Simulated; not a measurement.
Co2Ge:
```xyz
12
Lattice="4.9844 0.0000 0.0000 0.0000 3.8227 0.0000 0.0000 0.0000 7.1427" Properties=species:S:1:pos:R:3 pbc="T T T"
Co     1.6230     0.9557     6.6958
Co     3.3614     2.8670     0.4469
Co     0.8692     2.8670     3.1245
Co     4.1152     0.9557     4.0182
Co     4.8038     0.9557     1.5991
Co     0.1807     2.8670     5.5436
Co     2.6729     2.8670     5.1705
Co     2.3115     0.9557     1.9722
Ge     1.4800     0.9557     4.3171
Ge     3.5045     2.8670     2.8256
Ge     1.0123     2.8670     0.7457
Ge     3.9722     0.9557     6.3970
```
The run started spin-polarised and ended ferromagnetic.

Relaxed with r²SCAN. Special points in fractions of this cell's reciprocal vectors: Γ (0.000, 0.000, 0.000); X (0.500, 0.000, 0.000); S (0.500, 0.500, 0.000); Y (0.000, 0.500, 0.000); Z (0.000, 0.000, 0.500); U (0.500, 0.000, 0.500); R (0.500, 0.500, 0.500); T (0.000, 0.500, 0.500).

### Question
List the band energies nearest the Fermi level at these points for r²SCAN (plane waves, PAW).

### Answer
In eV from the Fermi level; about four levels below and three above (degenerate sets whole), none deeper than 8.9 eV; points with the same levels are listed once.

```tsv
k	below	above
Γ ↑	-0.80 -0.70 -0.38 -0.06	0.85 1.41 2.28
X ↑	-0.85 -0.85 -0.84 -0.84	1.62 1.62 1.94 1.94
S ↑	-0.54 -0.54 -0.54 -0.54	0.23 0.23 0.23 0.23
Y ↑	-0.84 -0.84 -0.78 -0.78	0.95 0.95 1.61 1.61
Z ↑	-0.61 -0.61 -0.27 -0.27	0.62 0.62 1.62 1.62
U ↑	-0.81 -0.81 -0.17 -0.17	0.38 0.38 2.30 2.30
R ↑	-0.55 -0.55 -0.55 -0.55	0.89 0.89 0.89 0.89
T ↑	-0.29 -0.29 -0.06 -0.06	1.22 1.22 2.47 2.47
Γ ↓	-0.49 -0.47 -0.31 -0.25	0.02 0.03 0.38
X ↓	-0.24 -0.24 -0.12 -0.12	0.49 0.49 0.62 0.62
S ↓	-0.47 -0.47 -0.47 -0.47	0.03 0.03 0.03 0.03
Y ↓	-0.33 -0.33 -0.23 -0.23	0.53 0.53 0.84 0.84
Z ↓	-0.32 -0.32 -0.16 -0.16	0.25 0.25 0.82 0.82
U ↓	-0.13 -0.13 -0.01 -0.01	0.25 0.25 1.05 1.05
R ↓	-0.04 -0.04 -0.04 -0.04	1.18 1.18 1.18 1.18
T ↓	-0.37 -0.37 -0.29 -0.29	0.64 0.64 0.80 0.80
```

Space group Pnma. The first step of the workflow began from a Materials Project structure, measured or hypothetical; the Crystallography Open Database copy checked does not list it. Whether it is the stable phase at ambient conditions was not checked. The r²SCAN relaxation kept the symmetry of its start; its stability against distortions is not shown here. The final state is ferromagnetic, chosen from 2 collinear starts compared on coarse meshes (ties went to the first, and starts can fall back to one state), not a proven ground state. Other orbital occupations within this spin state were not tried. For itinerant 3d metals, meta-GGAs of the SCAN family and hybrids are commonly reported to give too large moments. Point labels follow the cell of the run. Spin–orbit coupling is left out wherever it is not named.

Potentials: the later of the program's two PAW sets.
